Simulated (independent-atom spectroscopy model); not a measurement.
Simulated microprobe data: single-scattering Monte Carlo (8000 tracks, Dirac elastic cross sections, Joy-Luo stopping), k-ratios against notional pure-element standards, absorption on the way out, no fluorescence or Coster-Kronig feeding. H to Be give no line.

**Question.** At 15 keV and take-off angle 52.5° a compound of density 2.153 g/cm³ gives the k-ratios Mg Kα 0.563, Al Kα 0.276. It holds only these elements. What is its simplest formula?

**Answer.** The composition follows by iterating the matrix correction: Mg₁₇Al₁₂, with mass fractions Mg 56.1 %, Al 43.9 %. The matrix corrections, mass fraction over k-ratio, are Mg 1.00, Al 1.59; the escaping fractions of the generated X-rays are Mg 0.87, Al 0.59.

Run: 0.64 s of CPU time on 1 thread of Intel(R) Xeon(R) Processor @ 2.60GHz (shared host), peak memory 0.87 GiB. The time includes the standards where they had not yet been cached.
